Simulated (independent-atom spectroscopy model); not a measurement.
X-ray reflectivity of Zr / SiO₂

Calculated: specular X-ray reflectivity by Parratt recursion with Névot-Croce roughness and Henke factors; no beam divergence or background; θ is the grazing angle of incidence, not 2θ. Photon energy 10000 eV; layers from the top.

| layer | density (g/cm³) | thickness (nm) | roughness of its top (nm) |
| --- | --- | --- | --- |
| Zr | 6.19 | 3.94 | 0.17 |
| SiO₂ | 2.2 | substrate | 0.38 |

```
θ (°)  log₁₀ R
  0.1    -0.02
 0.15    -0.03
  0.2    -0.43
 0.25    -0.73
  0.3    -0.96
 0.35    -1.17
  0.4    -1.36
 0.45    -1.55
  0.5    -1.74
 0.55    -1.94
  0.6    -2.15
 0.65    -2.37
  0.7    -2.61
 0.75    -2.88
  0.8    -3.18
 0.85    -3.51
  0.9    -3.82
 0.95    -4.00
    1    -3.96
 1.05    -3.85
  1.1    -3.75
 1.15    -3.69
  1.2    -3.66
 1.25    -3.67
  1.3    -3.69
 1.35    -3.75
  1.4    -3.82
 1.45    -3.91
  1.5    -4.03
 1.55    -4.16
  1.6    -4.31
 1.65    -4.49
  1.7    -4.66
 1.75    -4.83
  1.8    -4.95
 1.85    -4.99
  1.9    -4.98
 1.95    -4.93
    2    -4.88
 2.05    -4.85
```

The reflectivity stays below one half from 0.2° on. Away from its ends the grid shows 2 minima deeper than 0.02 in log₁₀ R, and log₁₀ R is -4.8 at 2.05°.
